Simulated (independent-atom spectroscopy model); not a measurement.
Photoelectron survey of Zr₂TlC

Material: Zr₂TlC, density 8.927 g/cm³ (from a DFT-relaxed cell). Peak areas are calculated for a homogeneous solid (computed cross sections, dipole angular factors, TPP-2M paths, tabulated binding energies of the elements, no chemical shifts). The TPP-2M gap parameter is set to 0, which shortens the paths if the solid is an insulator. Listed are full shells bound by more than 14 eV, with kinetic energy above 150 eV and area above 1 % of the strongest (a doublet is listed only if both partners pass the cuts on binding and kinetic energy, and then whole if its stronger partner passes 1 %); Auger lines and the 2s levels of N, O and F are left out, and shallow levels are bands in real solids.

Conditions: photon energy 1253.6 eV, 54.7° between source and analyser.

| binding energy (eV) | assignment | relative intensity |
| --- | --- | --- |
| 27.1 | Zr 4p3/2 | 10.8 |
| 28.5 | Zr 4p1/2 | 5.6 |
| 50.6 | Zr 4s | 5.4 |
| 73.5 | Tl 5p3/2 | 8.8 |
| 94.6 | Tl 5p1/2 | 3.3 |
| 117.8 | Tl 4f7/2 | 100.0 |
| 122.2 | Tl 4f5/2 | 78.1 |
| 136.0 | Tl 5s | 3.5 |
| 178.8 | Zr 3d5/2 | 69.7 |
| 181.1 | Zr 3d3/2 | 47.8 |
| 284.2 | C 1s | 7.5 |
| 329.8 | Zr 3p3/2 | 64.9 |
| 343.5 | Zr 3p1/2 | 32.6 |
| 385.0 | Tl 4d5/2 | 71.2 |
| 405.7 | Tl 4d3/2 | 47.0 |
| 430.3 | Zr 3s | 23.5 |
| 609.5 | Tl 4p3/2 | 27.5 |
| 720.5 | Tl 4p1/2 | 7.5 |
| 846.2 | Tl 4s | 6.2 |
